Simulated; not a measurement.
Input file for the program:

Input:
```yaml
crystal:
  lattice:
    - [4.5840527021, 0.0, 0.0]
    - [0.0, 4.5840527021, 0.0]
    - [0.0, 0.0, 2.8380963107]
  atoms:
    - { symbol: V, position: [0.0, 0.0, 0.0], spin: 1.12 }
    - { symbol: V, position: [0.5, 0.5, 0.5], spin: 1.12 }
    - { symbol: O, position: [0.3000736571, 0.3000736571, 0.0], spin: -0.06 }
    - { symbol: O, position: [0.8000736571, 0.1999263429, 0.5], spin: -0.06 }
    - { symbol: O, position: [0.1999263429, 0.8000736571, 0.5], spin: -0.06 }
    - { symbol: O, position: [0.6999263429, 0.6999263429, 0.0], spin: -0.06 }
kpoints:
  mp_grid: { grid: [9, 9, 14] }
  band_path:
    path:
      - [[0.0, 0.0, 0.0], [0.0, 0.5, 0.0], [0.5, 0.5, 0.0], [0.0, 0.0, 0.0], [0.0, 0.0, 0.5], [0.0, 0.5, 0.5], [0.5, 0.5, 0.5], [0.0, 0.0, 0.5]]  # Γ-X-M-Γ-Z-R-A-Z
      - [[0.0, 0.5, 0.0], [0.0, 0.5, 0.5]]  # X-R
      - [[0.5, 0.5, 0.0], [0.5, 0.5, 0.5]]  # M-A
    npoints: 12
basis: { xc_grid: 2 }
hamiltonian:
  xc: pbe
  pseudopotentials: { kind: paw }
magnetization: { spin_polarized: true }
scf:
  n_extra_bands: 14
  convergence: { dr2_threshold: 0.0000000001 }
  occupations: { method: gaussian, width: 0.05 }
checkpoint: { write: metal.run }
output:
  forces: true
  stress: true
  eigenvalues: true
  cutoff_correction: 700 eV
  dos:
    e_range: [-15.0, 12.0]
    de: 0.05
    nscf_kmesh: { grid: [14, 14, 22] }
    projected: { site_lists: { cell: [O, V] } }
```

Output (shortened):

```
Pseudopotential: V, paw, valence charge 13
Pseudopotential: O, paw, valence charge 6
Functional definition: PBE
Crystal: 6 atoms, lattice volume = 59.638 Å³
Basis set: ecut = 420 eV, 1145 PW (Γ), exchange–correlation on 64×64×40 points (8 copies of the dense FFT grid, shifted against one another)
Bands: 39, of which v1, the nominal top of the filled ones, is band 25 counted from 1 (24 counted from 0)
Symmetry: 16 space group operations
Space group: P42/mnm (ITA 136), of the structure as read, at distance tolerance 3.9e-5 Å
k-points: 120 of 1134
Starting moments: Σ|m| = 2.48 μB on 6 of 6 sites
SCF iter   1: F=—  HF=-8090.734363 eV  |F-HF|=—  |Δ(HF+E_count)|=         —  Δρ=3.90e-2 (↑3.90e-2 ↓3.51e-2)  dr2=3.13e0  dr2_m=4.44e-2  M=1.847 μB ∫|m|=2.258 μB  β_m=0.30  ethr=3.10e-3  ⟨swp⟩=4.8  Hψ=32214  notcnv=0  defer=195
Mixer restart at iter 1: flushing history
preconditioner: auto → Kerker (q_TF=auto, 2.649 Å⁻¹)
spin=Collinear: Kerker preconditioning applied to the charge; magnetization (m = ρ↑ − ρ↓) channel mixes plain (no charge-response kernel on spin).
SCF iter   2: F=—  HF=-8093.743696 eV  |F-HF|=—  |Δ(HF+E_count)|=    3.01e0  Δρ=2.25e-2 (↑2.25e-2 ↓2.00e-2)  dr2=1.17e0  dr2_m=2.75e-2  M=1.916 μB ∫|m|=2.313 μB  β_m=0.47  ethr=3.10e-3  ⟨swp⟩=2.0  Hψ=13082  notcnv=0  defer=1477
SCF iter   3: F=—  HF=-8097.718122 eV  |F-HF|=—  |Δ(HF+E_count)|=    3.97e0  Δρ=1.36e-2 (↑1.22e-2 ↓1.36e-2)  dr2=4.12e-1  dr2_m=6.25e-3  M=1.992 μB ∫|m|=2.389 μB  β_m=0.73  ethr=2.33e-3  ⟨swp⟩=2.0  Hψ=11449  notcnv=0  defer=1488
SCF iter   4: F=—  HF=-8098.731500 eV  |F-HF|=—  |Δ(HF+E_count)|=    1.01e0  Δρ=5.45e-3 (↑4.77e-3 ↓5.45e-3)  dr2=5.84e-2  dr2_m=3.91e-4  M=2.000 μB ∫|m|=2.415 μB  β_m=0.87  ethr=8.24e-4  ⟨swp⟩=2.1  Hψ=16402  notcnv=0  defer=1520
SCF iter   5: F=—  HF=-8098.752552 eV  |F-HF|=—  |Δ(HF+E_count)|=   2.11e-2  Δρ=2.90e-3 (↑2.90e-3 ↓1.58e-3)  dr2=1.25e-2  dr2_m=3.32e-4  M=2.000 μB ∫|m|=2.443 μB  β_m=0.84  ethr=1.17e-4  ⟨swp⟩=2.1  Hψ=17301  notcnv=0  defer=1575
SCF iter   6: F=—  HF=-8098.752058 eV  |F-HF|=—  |Δ(HF+E_count)|=   4.94e-4  Δρ=1.55e-3 (↑1.50e-3 ↓1.55e-3)  dr2=5.84e-3  dr2_m=1.39e-5  M=2.000 μB ∫|m|=2.443 μB  β_m=0.92  ethr=2.50e-5  ⟨swp⟩=2.7  Hψ=16003  notcnv=0  defer=1590
SCF iter   7: F=—  HF=-8098.754092 eV  |F-HF|=—  |Δ(HF+E_count)|=   2.03e-3  Δρ=5.49e-4 (↑3.34e-4 ↓5.49e-4)  dr2=4.61e-4  dr2_m=2.39e-5  M=2.000 μB ∫|m|=2.438 μB  β_m=0.96  ethr=1.17e-5  ⟨swp⟩=2.4  Hψ=15132  notcnv=0  defer=1590
SCF iter   8: F=—  HF=-8098.754299 eV  |F-HF|=—  |Δ(HF+E_count)|=   2.07e-4  Δρ=1.06e-4 (↑1.06e-4 ↓9.21e-5)  dr2=1.84e-5  dr2_m=6.07e-7  M=2.000 μB ∫|m|=2.435 μB  β_m=0.98  ethr=9.23e-7  ⟨swp⟩=2.0  Hψ=13077  notcnv=0  defer=1590
SCF iter  13: F=-8098.754169 eV  HF=-8098.754169 eV  |F-HF|=1.64e-11  |Δ(HF+E_count)|=  7.09e-11  Δρ=9.42e-8 (↑8.59e-8 ↓9.42e-8)  dr2=1.89e-11  dr2_m=7.30e-14  M=2.000 μB ∫|m|=2.435 μB  ethr=1.00e-12  ⟨swp⟩=7.6  Hψ=37772  notcnv=0
SCF 1 converged in 13 iterations: F = -8098.754169 eV  dr2 = 1.89e-11
NSCF: frozen V_eff on 111 k-points
NSCF: frozen V_eff on 432 k-points
SCF converged after 13 iterations
Magnetization: 2.0000 μB (26.0000 up, 24.0000 down)
Absolute magnetization: 2.4348 μB (∫|ρ↑−ρ↓|, with the PAW one-centre terms)
Spin contamination: 0.0411 ħ² per cell (⟨S²⟩ above its minimum at these occupations)
Per-site moments (μB) at R_I (Å): [(0.8333960845234563, 0.7927669208108167), (0.8333960845234567, 0.7927669208108167), (-0.04771077113689402, 0.7927669208108167), (-0.04771077113689382, 0.7927669208108167), (-0.047710771136893856, 0.7927669208108167), …
Free energy (F): -8098.754169 eV
Harris-Foulkes:  -8098.754169 eV  (|F-HF|=1.64e-11)
Internal energy: -8098.750929 eV  (E = F + TS)
E sigma→0 (E₀):  -8098.752549 eV
Entropy (-TS):   -0.003239 eV (-0.540 meV/atom)
Estimated correction to a cutoff of 700 eV: -0.029181 eV
Fermi energy:    10.840974 eV
--- Per-component energies (eV) ---
  E_band       = -451.737151
  E_kinetic    = 1369.105701
  E_local      = -3590.027169  (includes V_loc(G=0)·N_el)
  E_nonlocal   = 91.919551
  E_hartree    = 1455.462126
  E_xc         = -555.167656
  E_vxc        = -706.232284  (∫ρ·V_xc dr)
  E_paw        = -2851.389262  (= ΣΔE_a)
  E_vpaw       = -527.437647  (= ΣTr[D̂ρ^β])
  E_aug_tail   = 0.010387  (compensation charges beyond the density's cutoff)
  E_ewald      = -4018.664608
  E_smearing   = -0.003239  (= −TS)
  E_closure    = 0.000000  (closes the sum)
  Σ components = -8098.754169   (vs F -8098.754169, Δ=0.00e0)
  [band-id]    e_kinetic+e_local+e_nonlocal+2·e_hartree+e_vxc+e_vpaw+e_augmentation_tail = -451.737209   (vs E_band -451.737151, Δ=-5.74e-5)
--- Forces (eV/Å), atoms counted from 1 ---
  atom   1  V      0.00000000     0.00000000     0.00000000
  atom   2  V      0.00000000     0.00000000     0.00000000
  atom   3  O     -0.00235411    -0.00235411     0.00000000
  atom   4  O     -0.00235411     0.00235411     0.00000000
  atom   5  O      0.00235411    -0.00235411     0.00000000
  atom   6  O      0.00235411     0.00235411     0.00000000
  max |Σ_I F_I| component: 1.13e-17 eV/Å
--- Stress (GPa, compression-positive) ---
       -0.022452       0.000000       0.000000
        0.000000      -0.022452       0.000000
        0.000000       0.000000      -0.000895
  P = ⅓ Tr σ = -0.0153 GPa (-0.153 kbar)
--- Band table (eV; the first three rows and the last of 240) ---
  k-point 0 ↑: bands = ["-55.2198", "-55.2113", "-29.0447", "-29.0447", "-28.9647", "-28.9621", "-28.9621", "-28.9460", "-9.1450", "-7.7219", "-7.2393", "-7.2393", "3.1041", "3.7146", "4.1269", "5.4932", "5.4932", "6.4472", "6.4472", "7.4501", "8.7973", …
  k-point 1 ↑: bands = ["-55.2180", "-55.2097", "-29.0411", "-29.0411", "-28.9819", "-28.9638", "-28.9607", "-28.9607", "-9.0912", "-7.6949", "-7.2557", "-7.2557", "3.1834", "3.7725", "4.1903", "5.3532", "5.3532", "6.6208", "6.6208", "7.2316", "8.4506", …
  k-point 2 ↑: bands = ["-55.2130", "-55.2054", "-29.0312", "-29.0312", "-29.0296", "-29.0132", "-28.9570", "-28.9570", "-8.9359", "-7.6221", "-7.3017", "-7.3017", "3.4105", "3.9356", "4.3791", "5.1181", "5.1181", "6.7056", "6.9490", "6.9490", "7.7742", …
  k-point 119 ↓: bands = ["-54.0727", "-54.0727", "-28.2566", "-28.2563", "-27.8713", "-27.8709", "-27.8322", "-27.8321", "-7.7688", "-7.7303", "-7.5095", "-7.4691", "4.2866", "4.4464", "4.4811", "4.6187", "5.6135", "5.7377", "6.1733", "6.2422", "7.9514", …
```

Cost: about 2.6 core-minutes (a rough figure) on shared cores.

Space group P4_2/mnm (rutile). This is a known high-temperature phase of the composition, computed here at zero pressure and temperature. The cell was relaxed with PBE under the symmetry of its start; its stability against distortions is not shown here. The final state is ferromagnetic, chosen from 5 collinear starts compared on coarse meshes (ties went to the first, and starts can fall back to one state), not a proven ground state. No Hubbard U is applied. The compound may be a true metal, but semilocal functionals without U, or a wrong spin order, can also close a gap.

Potentials: the later of the program's two PAW sets.

The program is a plane-wave DFT code.
